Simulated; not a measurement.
## Ta2S3: settings compared

The input file (plane waves):

```yaml
crystal:
  lattice:
    - [-0.009566, -1.761569, 2.937997]
    - [1.814693, -4.790708, -2.933872]
    - [6.612716, -0.012362, -0.02896]
  atoms:
    - { symbol: S, position: [0.006971, 0.714358, 0.792717] }
    - { symbol: S, position: [0.02067, 0.252151, 0.235166] }
    - { symbol: S, position: [0.477948, 0.764921, 0.281975] }
    - { symbol: Ta, position: [0.963338, 0.01819, 0.973499] }
    - { symbol: Ta, position: [0.489057, 0.543675, 0.996174] }
kpoints:
  mp_grid: { grid: [5, 3, 3], shift: [0.0, 0.0, 0.5] }
magnetization:
  spin_polarized: false
scf:
  occupations: { method: gaussian, width: 0.011 }
hamiltonian:
  pseudopotentials: { kind: paw }
  xc: r2scan
basis:
  ecutwfc: 500
output:
  forces: true
  stress: true
  eigenvalues: true
```

Run with:

```bash
dft run input.yaml --threads 1 --pin off --max-ram 2560MiB --backend cpu --events-out ev --progress --plain --runs-dir out
```

Origin of the cell: a cell with a point defect, so it need not be a known compound.

Output of this run (shortened):

```
Pseudopotentials: kind: paw
Pseudopotential: S, paw, valence charge 6, recommended cutoff 500 eV (meta_gga), S.paw
Pseudopotential: Ta, paw, valence charge 13, recommended cutoff 500 eV (meta_gga), Ta.paw
Functional definition: r2SCAN
  exchange = r2scan_x(k0 = k0, k1 = k1, a1 = a1)
  correlation = r2scan_c
Crystal: 5 atoms, lattice volume = 127.091 Å³
Basis set: ecut = 500 eV, 3247 PW (Γ), exchange–correlation on 100×180×200 points (64 copies of the dense FFT grid, shifted against one another)
Bands: 27, of which v1, the nominal top of the filled ones, is band 22 counted from 1 (21 counted from 0)
Symmetry: 1 space group operations
Space group: P1 (ITA 1), of the structure as read, at distance tolerance 5.0e-5 Å
[… 7 lines left out …]
Initial density: superposition of atomic densities (neutral atoms: chi_scale 0, normalization atom), corrected by the library's trained network
Functional: x = r2scan, c = r2scan; τ floored in thin density (d = 2e-4 eV/Å³)
SCF iter   1: F=—  HF=-22607.595756 eV  Δρ=1.09e-2  dr2=1.97e-1  dr2_τ=7.50e-2
SCF iter   2: F=—  HF=-22607.658980 eV  Δρ=4.93e-3  dr2=6.13e-2  dr2_τ=2.83e-3  defer=22
SCF iter   3: F=—  HF=-22607.656908 eV  Δρ=2.36e-3  dr2=1.07e-2  dr2_τ=1.70e-3  defer=22
SCF iter   4: F=—  HF=-22607.656776 eV  Δρ=1.02e-3  dr2=2.04e-3  dr2_τ=1.03e-4  defer=22
SCF iter   5: F=—  HF=-22607.656611 eV  Δρ=4.41e-4  dr2=4.62e-4  dr2_τ=5.25e-6  defer=22
SCF iter   6: F=—  HF=-22607.656611 eV  Δρ=2.00e-4  dr2=1.63e-4  dr2_τ=1.50e-6  defer=22
SCF iter   7: F=—  HF=-22607.656598 eV  Δρ=7.42e-5  dr2=2.09e-5  dr2_τ=1.96e-7  defer=22
SCF iter   8: F=—  HF=-22607.656598 eV  Δρ=2.02e-5  dr2=1.11e-6  dr2_τ=2.33e-8  defer=22
SCF iter   9: F=-22607.656598 eV  HF=-22607.656598 eV  Δρ=6.98e-6  dr2=7.56e-8  dr2_τ=2.16e-9
SCF 1 converged in 9 iterations: F = -22607.656598 eV  dr2 = 7.56e-8
SCF converged after 9 iterations
Free energy (F): -22607.656598 eV
Harris-Foulkes:  -22607.656598 eV  (|F-HF|=2.01e-8)
Internal energy: -22607.656322 eV  (E = F + TS)
E sigma→0 (E₀):  -22607.656460 eV
Entropy (-TS):   -0.000276 eV (-0.055 meV/atom)
Fermi energy:    7.394735 eV
--- Per-component energies (eV) ---
  E_band       = -558.022727
  E_kinetic    = 1046.086763
  E_local      = -3360.226582  (includes V_loc(G=0)·N_el)
  E_nonlocal   = 112.799099
  E_hartree    = 1291.957637
  E_xc         = -679.523451
  E_vxc        = -721.085819  (∫ρ·V_xc dr)
  E_paw        = -18673.496101  (= ΣΔE_a)
  E_vpaw       = -255.027094  (= ΣTr[D̂ρ^β])
  E_aug_tail   = 0.000166  (compensation charges beyond the density's cutoff)
  E_vtau       = 35.513826  (kinetic-family band-sum trace: ∫τ·v_τ [+ j·A + Jᵃ·Aᵃ] dr)
  E_ewald      = -2343.411992
  E_core_change = -1.841861  (= ΣΔE_core)
  E_smearing   = -0.000276  (= −TS)
  Σ components = -22607.656598   (vs F -22607.656598, Δ=0.00e0)
--- Forces (eV/Å), atoms counted from 1 ---
  atom   1  S     -3.785202    -1.313845    -2.356705
  atom   2  S     -1.133761    -0.034893    -0.592064
  atom   3  S     -3.336448    -0.653744    -0.138555
  atom   4  Ta     3.391739     0.440390     0.801249
  atom   5  Ta     4.863555     1.562054     2.286043
  max |Σ_I F_I| component: 1.18e-4 eV/Å
--- Stress (GPa, compression-positive) ---
       -6.428809       2.766844       3.296050
        2.766843      -6.864941      -3.159996
        3.296048      -3.159998      -1.480558
  P = ⅓ Tr σ = -4.9248 GPa (-49.248 kbar)
```

The same input was run again with these changes:

1. `scf.n_extra_bands` default → 1
2. `scf.initial_density.chi_scale` default → 0.0
3. `scf.lower_state_search` default → standard; `kpoints.mp_grid.grid` [5, 3, 3] → [8, 4, 4]
4. `basis.ecutwfc` 500 → "80 eV"; `scf.max_iter` default → 50

| run | end | SCF iterations | P (GPa) | max force component (eV/Å) | gap on mesh (eV) | moment (μB) | ΔE(σ→0) (meV/atom) |
| --- | --- | --- | --- | --- | --- | --- | --- |
| base | converged | 9 | -4.92 | 4.864 | none | – | 0 |
| 1 | converged | 12 | -4.92 | 4.864 | – | – | 0.00 |
| 2 | converged | 11 | -4.92 | 4.864 | none | – | 0.00 |
| 3 | converged | 9 | -4.93 | 4.908 | none | – | 0.15 |
| 4 | converged | 10 | -6.93 | 2.919 | none | – | 38513.88 |

Energies are compared only where functional, datasets, charge and starting cell are the same.

Not properties of the system: run 4 (a cutoff far too low).

Caveats of the base run: no moments, though an odd count or open d shells may carry them; no spin-orbit coupling, though heavy elements are present; the k mesh is coarse if the cell is a metal.

Run 4: the cutoff lies below the datasets' advice.

The base run ran for 49 s of wall time on 1 CPU thread(s) of a shared host, from the program's own first density.
